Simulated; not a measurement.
WC (rock salt), relaxed with PBEsol (plane waves, PAW): a = b = c = 4.3456 Å, α = β = γ = 90.00°.

| Property | Result |
|---|---|
| ΔH_f (eV/atom) | 0.21 |
| B₀ by P(V) fit (GPa) | 390 |
| K_Hill (GPa) | 390 |
| G_Hill (GPa) | 181 |
| highest Γ mode, no LO–TO term (cm⁻¹) | 416 |
| Θ_D (K) | 517 |

Q: The same phase is relaxed and computed with r²SCAN in the same code. What are the cell and these values now?

A: a = b = c = 4.3655 Å, α = β = γ = 90.00°.

ΔH_f (eV/atom): 0.31
B₀ by P(V) fit (GPa): 382
K_Hill (GPa): 382
G_Hill (GPa): 180
highest Γ mode, no LO–TO term (cm⁻¹): 372
Θ_D (K): 517

Not the usual ambient phase: WC, rock salt. All cells were relaxed under the symmetry of their starts (and spin orders); stability against distortions was not tested throughout. Named crystals with no word on spin ran without spin polarisation. Scalar-relativistic: spin–orbit coupling is off unless named, which matters more the heavier the elements.

Potentials: the earlier of the program's two PAW sets. The files were generated under PBE; for other functionals the program regenerates the frozen cores, and for LDA and PBEsol the local potential too.

The program is a plane-wave DFT code.

Formation energies count from the lowest solids of the elements computed at the same level, not from gases.
